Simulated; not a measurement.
**BiPt$_{3}$: what symmetry allows forces and stress to be**

```
CELL_PARAMETERS angstrom
4.18239 -0.01407 -0.01407
-0.01407 4.24519 -0.01591
-0.01407 -0.01591 4.24519
ATOMIC_POSITIONS crystal
Bi 0.00000 0.98762 0.01238
Pt 0.00000 0.50364 0.49636
Pt 0.49533 0.99477 0.48603
Pt 0.50467 0.51397 0.00523
```

Computed with an electronic-structure code, DFT PBE, scalar-relativistic, plane waves, PAW.

Settings: cutoff 420 eV, Γ-centred mesh 10×10×10 on the computed 4-atom cell, Gaussian smearing of 0.10 eV; no spin polarisation.

This distorted cell has space group C2, with 2 operations.

Without a calculation: in which directions can each atom feel a force?

A force must be left unchanged by every operation that keeps its atom in place, so it lies in the space that those operations leave fixed. Atoms that the group maps onto each other feel forces of one size.
```csv
atom,site symmetry,operations at the site,equivalent to atom,allowed force (Cartesian)
Bi1,2,2,1,"along (0.00, 0.71, -0.71)"
Pt2,2,2,2,"along (0.00, 0.71, -0.71)"
Pt3,1,1,3,any direction
Pt4,1,1,3,any direction
```

That leaves 5 independent force components of 12, tied by 1 condition that the forces sum to zero, so 4 remain. A relaxation in this cell that keeps the symmetry moves the atoms in these directions alone.

And the stress tensor?

It must be invariant under the point group, which leaves 4 independent components: yy = zz, xz = xy.

Do the computed values obey this?

Yes. Forces (eV/Å):
```
Bi1  0.000  0.367 -0.367
Pt2  0.000 -0.260  0.260
Pt3  0.081  0.317  0.424
Pt4 -0.081 -0.424 -0.317
```

Stress (GPa, compression positive, xx yy zz yz xz xy): -3.97 -4.31 -4.31 0.22 0.22 0.22. The program imposes the same operations on density, forces and stress, so this confirms the analysis and is no independent test of the calculation.

Spin–orbit coupling is left out, which can shift energies with elements as heavy as these.

Run time: the PBE single point behind this (4 atoms in its input) took 2.2 min on one thread (processor not recorded). The command was `dft run input.yaml --threads 1 --pin off --max-ram 1331MiB --backend cpu --events-out ev --progress --plain --runs-dir out`. The program was a development build.
